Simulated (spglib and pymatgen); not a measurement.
Space group Pnma (No. 62); a = 4.929 Å, b = 3.697 Å, c = 7.002 Å, α = β = γ = 90.00°

| atom | site | symmetry | x | y | z |
|---|---|---|---|---|---|
| Si | 4c | .m. | 0.2092 | 0.7500 | 0.1133 |
| Ni | 4c | .m. | 0.4579 | 0.2500 | 0.2928 |
| Ni | 4c | .m. | 0.1712 | 0.7500 | 0.4396 |

**Question.** How many optical modes are there at Γ, of which symmetry, and which show in IR and Raman spectra?

**Answer.** Point group mmm, 12 atoms in the primitive cell, 36 modes. Γ = 6Ag + 3B1g + 6B2g + 3B3g + 3Au + 6B1u + 3B2u + 6B3u. Acoustic: B1u + B2u + B3u. IR active: 5B1u + 2B2u + 5B3u. Raman active: 6Ag + 3B1g + 6B2g + 3B3g. Silent: 3Au. (Labels as in phonopy's character tables, standard setting.)

**Question.** State what symmetry allows for the dielectric, piezoelectric and elastic tensors.

**Answer.** 
| Property | Result |
|---|---|
| Point group | mmm |
| Centre of inversion | yes |
| Chiral (Sohncke) group | no |
| Spontaneous polarisation | forbidden |
| Dielectric tensor | 3 independent; non-zero ε11, ε22, ε33 |
| Piezoelectric tensor | all zero |
| Elastic tensor | 9 independent; non-zero C11, C12, C13, C22, C23, C33, C44, C55, C66 |

(Cartesian frame: a along x, b in the xy plane; Voigt indices.)

Structure: Materials Project mp-1118, relaxed with DFT. Worked out with spglib and pymatgen to 0.01 Å.
